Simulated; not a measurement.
MoPt2 (MoSi2 or CaC2 type, I4/mmm) at seven volumes, DFT-PBEsol with PAW potentials, shape and atoms relaxed at each. One row is withheld.

| V (Å³/atom) | P (GPa) |
|---|---|
| 13.852 | 34.62 |
| 14.309 | 20.99 |
| 14.765 | 9.56 |
| 15.222 | 0.01 |
| 15.679 | -7.98 |
| 16.135 | -14.64 |
| 16.592 | ? |

Problem. Fit the shown pressures and predict the withheld one.

Solution. P = (3/2)B₀(x^(7/2) − x^(5/2))[1 + (3/4)(B′ − 4)(x − 1)] with x = (V₀/V)^(2/3). Least squares on the six rows gives V₀ = 15.223 Å³/atom, B₀ = 291 GPa, B′ = 4.94. At V = 16.592, x = 0.9442 and P = -20.27 GPa. The run itself gave -20.16 GPa.

A made-up cell: these elements were put on the sites of a structure type; neither database checked (COD, Materials Project) lists it. COD files the formula under space group No. 71, so this cell is another polymorph or a model. Whether it is the stable phase at ambient conditions was not checked. Symmetry was held in the PBEsol relaxation; of distortions, only those at the zone centre were tested. No spin polarisation was allowed. Spin–orbit coupling is left out wherever it is not named.

Potentials: the earlier of the program's two PAW sets. The files were generated under PBE; for other functionals the program regenerates the frozen cores, and for LDA and PBEsol the local potential too.
